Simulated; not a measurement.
Cr2O3 (corundum), relaxed with PBE (plane waves, PAW): a = b = 4.9378 Å, c = 13.8072 Å, α = β = 90.00°, γ = 120.00°.

| Property | Value |
|---|---|
| gap (eV) | 1.60 |
| ΔH_f (eV/atom) | -1.96 |
| B₀ by P(V) fit (GPa) | 204 |
| electron conductivity mass (mₑ) | 3.5 |
| spin order and moments (μB) | antiferromagnetic; net 0.00 per atom; largest site about 2.6 |

Question: The same phase is relaxed and computed with r²SCAN in the same code. What are the cell and these values now?

Answer: a = b = 4.944 Å, c = 13.642 Å, α = β = 90.00°, γ = 120.00°.

* **gap (eV)**: 2.58
* **ΔH_f (eV/atom)**: -2.41
* **B₀ by P(V) fit (GPa)**: 233
* **electron conductivity mass (mₑ)**: 2.5
* **spin order and moments (μB)**: antiferromagnetic; net 0.00 per atom; largest site about 2.7

Spin orders computed, not proven ground states: Cr2O3, corundum with PBE antiferromagnetic; Cr2O3, corundum with r²SCAN antiferromagnetic. All cells were relaxed under the symmetry of their starts (and spin orders); stability against distortions was not tested throughout. No Hubbard U is applied.

Potentials: the later of the program's two PAW sets.

The program is a plane-wave DFT code.

Formation energies count from the lowest solids of the elements computed at the same level, not from gases.
